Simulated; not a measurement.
Starting cell, NbP (NbAs type, space group I4_1md):

```
NbP
1.0
   -1.67354     1.67354     5.71338
    1.67354    -1.67354     5.71338
    1.67354     1.67354    -5.71338
Nb P
2 2
Cartesian
  0.00000   0.00000  11.41851
  0.00000   1.67354   2.84843
  0.00000   0.00000   4.76180
  1.67354   0.00000   1.90510
```

In each cell atom 1 (Nb, nearest neighbour P at 2.542 Å; its periodic images, 3.3 Å or more away, move with it) moves by s·(0.000, 0.000, 1.000) (along Cartesian z), the rest being held.

Calculation: PBE (plane waves to 420 eV, PAW, scalar-relativistic). k mesh 16×16×16 (Γ-centred), Fermi-Dirac smearing 0.05 eV. E stands for the smeared free energy. Compression counts positive. With partly filled bands, energies and forces of such displacements shift with the k mesh and the smearing. F∥ is the force on the atom along that direction. At this level the bands of NbP touch or barely overlap. NbP is run without spin polarisation. NbP was placed on the NbAs prototype; in this space group it isn't among the measured cells at hand, so whether it has been observed is unchecked. NbP was relaxed with its symmetry unable to fall. ΔE is measured from the undisplaced structure.

| s (Å) | ΔE (meV/cell) | P (GPa) | F∥ (eV/Å) |
|---|---|---|---|
| -0.510 | 1604 | 9.8 | 5.076 |
| -0.408 | 1102 | 6.6 | 4.693 |
| -0.306 | 661 | 3.8 | 3.918 |
| -0.204 | 311 | 1.7 | 2.889 |
| -0.102 | 82 | 0.4 | 1.565 |
| 0.000 | 0 | 0.0 | 0.000 |
| 0.102 | 88 | 0.6 | -1.750 |
| 0.204 | 361 | 2.4 | -3.621 |
| 0.306 | 830 | 5.5 | -5.597 |
| 0.408 | 1508 | 10.0 | -7.727 |
| 0.510 | 2412 | 16.0 | -10.015 |

Derived quantities:

```
Quantity                                                                                                                                                Value
--------------------------------------------------------  ---------------------------------------------------------------------------------------------------
Energy at s = 0.510 Å                                                                                                                           2412 meV/cell
Force along the line at s = -0.510 Å                                                                                                                5.08 eV/Å
Symmetry of the curve                                                                                     not even: the positive side lies higher at ±0.510 Å
Shape of the curve                                                                             a single well with its minimum at or next to zero displacement
Force constant k = d²E/ds² at s = 0 (finite differences)                                                                                           16.3 eV/Å²
Harmonic estimate at the end of the scan                  ½ks² = 2126 meV/cell against the computed 2412 meV/cell, so the well is stiffer than harmonic there
```

(A displaced cell: forces are minus the slopes of the energy, force constants its curvatures, and phonons follow from these.)
